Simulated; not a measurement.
Phonons of a relaxed structure of Ba by density-functional perturbation theory (low response-accuracy setting, no LO–TO term) at Γ and zone-boundary points with q components 0 or ½ of the primitive reciprocal vectors. Computed with r2SCAN (plane waves to 500 eV, PAW, scalar-relativistic). Γ-centred k-mesh 10×10×10, Fermi–Dirac smearing 0.05 eV. The values are rounded to 5 cm⁻¹; in metals and narrow-gap cells they move by 10 % and more with mesh and smearing.

```xyz
1
Lattice="-2.5328 2.5328 2.5363 2.5328 -2.5328 2.5363 2.5328 2.5328 -2.5363" Properties=species:S:1:pos:R:3 pbc="T T T"
Ba     0.0000     0.0000     0.0000
```

Space group Im-3m (No. 229), bcc (W type).

| q | wavenumbers (cm⁻¹; i marks imaginary) |
|---|---|
| Γ | 0 (×3) |
| (½, 0, 0) | 25, 50, 75 |
| (½, ½, 0) | 30, 50, 75 |
| (½, ½, ½) | 75 (×3) |

In bcc, (½, 0, 0) and (½, ½, 0) are both N points, equivalent by symmetry. Their lowest modes (27.5 and 27.7 cm⁻¹ before rounding) agree; the 25 and 30 in the table differ only by rounding.

No instability shows at these points (nothing beyond 15i cm⁻¹, the threshold used here). Other wavevectors were not sampled, so this does not prove stability.

No spin polarisation in the result.
